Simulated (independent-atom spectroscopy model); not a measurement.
# NaNb₄Bi₅O₁₈: ion backscattering

Material: NaNb₄Bi₅O₁₈, density 7.512 g/cm³ (from a DFT-relaxed cell). Calculated for a thin film: kinematic factor at the mean atomic weight, Rutherford cross section in the laboratory frame with L'Ecuyer screening, area = atoms × cross section. Energy loss, isotope splitting and nuclear resonances are left out, resolution is ideal, and atoms about as light as the ion give no peak.

Conditions: 2.3 MeV ⁴He ions, scattering angle 160°.

```csv
energy (keV),assignment,relative intensity,kinematic factor,cross section (b/sr)
853,O,3.0,0.3708,0.0590
1162,Na,0.34,0.5053,0.119
1946,Nb,19.7,0.8460,1.73
2135,Bi,100.0,0.9284,7.06
```
